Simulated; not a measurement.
Input:

BN:
```
CELL_PARAMETERS angstrom
      1.25292    -2.17012     0.00000
      1.25292     2.17012     0.00000
      0.00000     0.00000     6.61769
ATOMIC_POSITIONS crystal
  B  0.33348 0.66652 0.75000
  N  0.66682 0.33318 0.75000
  B  0.66652 0.33348 0.25000
  N  0.33318 0.66682 0.25000
```

This is the PBE+D3(BJ)-relaxed structure. x, y and z are the axes in which the lattice vectors are written.

### Question
All from the unnamed program at the PBE+D3(BJ) level (PAW), unless another level is named. Give the hole effective mass.

### Answer
0.55, 3.2, 6.8 mₑ (principal values).

### Question
Give the formation energy from the elements (no fitted shifts).

### Answer
-1.25 eV/atom.

### Question
Next, the electron effective mass?

### Answer
0.26, 2.3, 3.1 mₑ (principal values).

### Question
Predict the weight of the conduction-edge state by species (Voronoi cells).

### Answer
B 74 %, N 26 %.

### Question
And the conduction-band minimum?

### Answer
at Y.

### Question
And the valence-band maximum?

### Answer
off the standard path, at k = (0.305, 0.391, -0.003).

Space group P6_3/mmc. The cell was relaxed with PBE+D3(BJ) under the symmetry of its start. The references are the lowest solids computed at this level, not always the standard phases (solids in place of the gases).

Potentials: the earlier of the program's two PAW sets.

Edges and masses are those of Kohn–Sham bands, whose gap is no quasiparticle gap.
